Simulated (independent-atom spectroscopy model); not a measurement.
**X-ray reflectivity of Nb / SiO₂**

Model calculation of the specular X-ray reflectivity by Parratt recursion with Névot-Croce roughness and Henke factors; no beam divergence or background; θ is the grazing angle of incidence, not 2θ. Photon energy 8047.8 eV; layers from the top.

```tsv
layer	density (g/cm³)	thickness (nm)	roughness of its top (nm)
Nb	7.6	12	0.33
SiO₂	2.2	substrate	0.67
```

```
θ (°)  log₁₀ R
  0.1    -0.01
 0.15    -0.02
  0.2    -0.03
 0.25    -0.06
  0.3    -0.10
 0.35    -0.19
  0.4    -0.39
 0.45    -0.85
  0.5    -1.75
 0.55    -2.07
  0.6    -1.68
 0.65    -1.66
  0.7    -1.85
 0.75    -2.25
  0.8    -2.90
 0.85    -3.06
  0.9    -2.69
 0.95    -2.55
    1    -2.60
 1.05    -2.81
  1.1    -3.18
 1.15    -3.64
  1.2    -3.61
 1.25    -3.36
  1.3    -3.25
 1.35    -3.30
  1.4    -3.47
 1.45    -3.77
  1.5    -4.08
 1.55    -4.10
  1.6    -3.94
 1.65    -3.86
  1.7    -3.88
 1.75    -4.01
  1.8    -4.23
 1.85    -4.44
  1.9    -4.51
 1.95    -4.44
    2    -4.39
 2.05    -4.41
  2.1    -4.50
 2.15    -4.65
  2.2    -4.80
 2.25    -4.89
  2.3    -4.89
 2.35    -4.87
  2.4    -4.89
 2.45    -4.96
  2.5    -5.06
 2.55    -5.17
  2.6    -5.25
 2.65    -5.29
  2.7    -5.31
 2.75    -5.34
  2.8    -5.39
 2.85    -5.47
  2.9    -5.56
 2.95    -5.63
    3    -5.68
 3.05    -5.72
```

The reflectivity stays below one half from 0.4° on. Away from its ends the grid shows 5 minima deeper than 0.02 in log₁₀ R, and log₁₀ R is -5.7 at 3.05°.
